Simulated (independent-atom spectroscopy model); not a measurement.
## X-ray reflectivity of Ni / Ag / GaN

Model calculation of the specular X-ray reflectivity by Parratt recursion with Névot-Croce roughness and Henke factors; no beam divergence or background; θ is the grazing angle of incidence, not 2θ. Photon energy 6930.3 eV; layers from the top.

```tsv
layer	density (g/cm³)	thickness (nm)	roughness of its top (nm)
Ni	8.22	2.94	0.15
Ag	10.23	28.9	0.38
GaN	6.15	substrate	0.21
```

| θ (°) | log₁₀ R |
| --- | --- |
| 0.09 | -0.01 |
| 0.13 | -0.01 |
| 0.17 | -0.02 |
| 0.21 | -0.02 |
| 0.25 | -0.03 |
| 0.29 | -0.03 |
| 0.33 | -0.04 |
| 0.37 | -0.06 |
| 0.41 | -0.08 |
| 0.45 | -0.13 |
| 0.49 | -0.25 |
| 0.53 | -0.59 |
| 0.57 | -0.85 |
| 0.61 | -1.24 |
| 0.65 | -1.26 |
| 0.69 | -1.68 |
| 0.73 | -1.77 |
| 0.77 | -1.75 |
| 0.81 | -2.24 |
| 0.85 | -2.29 |
| 0.89 | -2.13 |
| 0.93 | -2.54 |
| 0.97 | -2.87 |
| 1.01 | -2.47 |
| 1.05 | -2.64 |
| 1.09 | -3.31 |
| 1.13 | -2.86 |
| 1.17 | -2.71 |
| 1.21 | -3.15 |
| 1.25 | -3.36 |
| 1.29 | -2.88 |
| 1.33 | -2.94 |
| 1.37 | -3.47 |
| 1.41 | -3.26 |
| 1.45 | -2.96 |
| 1.49 | -3.14 |
| 1.53 | -3.60 |
| 1.57 | -3.26 |
| 1.61 | -3.08 |
| 1.65 | -3.31 |
| 1.69 | -3.69 |
| 1.73 | -3.34 |
| 1.77 | -3.21 |
| 1.81 | -3.48 |
| 1.85 | -3.80 |
| 1.89 | -3.45 |
| 1.93 | -3.36 |
| 1.97 | -3.67 |
| 2.01 | -3.96 |
| 2.05 | -3.60 |

The reflectivity stays below one half from 0.53° on. Away from its ends the grid shows 10 minima deeper than 0.02 in log₁₀ R, and log₁₀ R is -3.6 at 2.05°.
